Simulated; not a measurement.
Cu₃Se₂:
```yaml
crystal:
  lattice:
    - [6.32927, 0.00000, 0.00000]
    - [0.00000, 6.32927, 0.00000]
    - [0.00000, 0.00000, 4.32562]
  atoms:
    - { symbol: Cu, position: [0.50000, 0.50000, 0.00000] }
    - { symbol: Cu, position: [0.00000, 0.00000, 0.00000] }
    - { symbol: Cu, position: [0.14540, 0.64540, 0.76012] }
    - { symbol: Cu, position: [0.64540, 0.85460, 0.23988] }
    - { symbol: Cu, position: [0.85460, 0.35460, 0.76012] }
    - { symbol: Cu, position: [0.35460, 0.14540, 0.23988] }
    - { symbol: Se, position: [0.26994, 0.76994, 0.26448] }
    - { symbol: Se, position: [0.76994, 0.73006, 0.73552] }
    - { symbol: Se, position: [0.73006, 0.23006, 0.26448] }
    - { symbol: Se, position: [0.23006, 0.26994, 0.73552] }
```

Relaxed with r²SCAN.

Task: Which orbitals make up the states near the Fermi level in r²SCAN (plane waves, PAW)?

Result: Within 0.5 eV of the Fermi level: Se 4p 52 %, Cu 3d 44 %. Projections are on Löwdin-orthogonalised atomic valence shells; empty p or d shells of many metals are not among them.

Task: Tabulate the density of states.

Result: States/eV per cell of 10 atoms, in 0.25 eV bins, energy from the Fermi level.

| E (eV) | total | Cu 3d | Se 4p | Cu 4s |
|---|---|---|---|---|
| -7.85 | 0.00 | 0.00 | 0.00 | 0.00 |
| -7.60 | 0.00 | 0.00 | 0.00 | 0.00 |
| -7.35 | 0.00 | 0.00 | 0.00 | 0.00 |
| -7.10 | 0.00 | 0.00 | 0.00 | 0.00 |
| -6.85 | 0.33 | 0.04 | 0.20 | 0.09 |
| -6.60 | 2.49 | 0.25 | 1.51 | 0.67 |
| -6.35 | 8.83 | 1.00 | 5.33 | 2.27 |
| -6.10 | 7.94 | 1.05 | 4.78 | 1.84 |
| -5.85 | 5.21 | 0.83 | 3.17 | 1.00 |
| -5.60 | 3.84 | 0.80 | 2.26 | 0.60 |
| -5.35 | 3.65 | 0.85 | 2.28 | 0.40 |
| -5.10 | 6.72 | 1.85 | 4.29 | 0.45 |
| -4.85 | 12.04 | 4.63 | 6.85 | 0.40 |
| -4.60 | 14.35 | 6.70 | 7.17 | 0.30 |
| -4.35 | 20.13 | 10.05 | 9.55 | 0.28 |
| -4.10 | 10.31 | 5.20 | 4.88 | 0.09 |
| -3.85 | 0.16 | 0.09 | 0.07 | 0.00 |
| -3.60 | 0.00 | 0.00 | 0.00 | 0.00 |
| -3.35 | 12.22 | 11.78 | 0.16 | 0.20 |
| -3.10 | 24.46 | 23.57 | 0.37 | 0.22 |
| -2.85 | 32.32 | 31.03 | 0.68 | 0.28 |
| -2.60 | 20.87 | 19.90 | 0.57 | 0.21 |
| -2.35 | 36.47 | 34.96 | 0.98 | 0.25 |
| -2.10 | 37.11 | 35.03 | 1.24 | 0.35 |
| -1.85 | 16.10 | 13.50 | 1.72 | 0.39 |
| -1.60 | 11.72 | 8.45 | 2.46 | 0.28 |
| -1.35 | 10.75 | 6.64 | 3.29 | 0.24 |
| -1.10 | 7.19 | 4.06 | 2.57 | 0.16 |
| -0.85 | 6.14 | 3.19 | 2.52 | 0.11 |
| -0.60 | 5.48 | 2.62 | 2.47 | 0.13 |
| -0.35 | 2.78 | 1.25 | 1.32 | 0.06 |
| -0.10 | 10.07 | 4.50 | 5.13 | 0.12 |
| 0.15 | 5.00 | 2.09 | 2.72 | 0.04 |
| 0.40 | 1.21 | 0.47 | 0.69 | 0.01 |
| 0.65 | 0.13 | 0.05 | 0.08 | 0.00 |
| 0.90 | 0.00 | 0.00 | 0.00 | 0.00 |
| 1.15 | 0.00 | 0.00 | 0.00 | 0.00 |
| 1.40 | 0.04 | 0.00 | 0.01 | 0.02 |
| 1.65 | 0.12 | 0.01 | 0.03 | 0.05 |
| 1.90 | 0.31 | 0.02 | 0.06 | 0.12 |
| 2.15 | 0.60 | 0.03 | 0.11 | 0.25 |
| 2.40 | 1.14 | 0.06 | 0.18 | 0.51 |
| 2.65 | 2.35 | 0.10 | 0.33 | 1.13 |
| 2.90 | 3.28 | 0.13 | 0.47 | 1.56 |
| 3.15 | 3.62 | 0.13 | 0.53 | 1.68 |
| 3.40 | 4.23 | 0.15 | 0.65 | 1.91 |
| 3.65 | 4.36 | 0.14 | 0.68 | 1.89 |
| 3.90 | 4.83 | 0.13 | 0.73 | 1.92 |
| 4.15 | 4.89 | 0.12 | 0.74 | 1.79 |
| 4.40 | 3.69 | 0.09 | 0.62 | 1.42 |
| 4.65 | 3.20 | 0.07 | 0.52 | 1.15 |

Space group P-42_1m. The workflow started from a Materials Project entry (that database holds measured and hypothetical structures alike); the Crystallography Open Database files this formula in space group No. 113, but the cells were not matched. Its standing as an ambient phase is unchecked. Symmetry was held in the r²SCAN relaxation; whether a distortion lowers the energy is not shown. No spin polarisation was allowed. Spin–orbit coupling is left out wherever it is not named.

Potentials: the later of the program's two PAW sets.
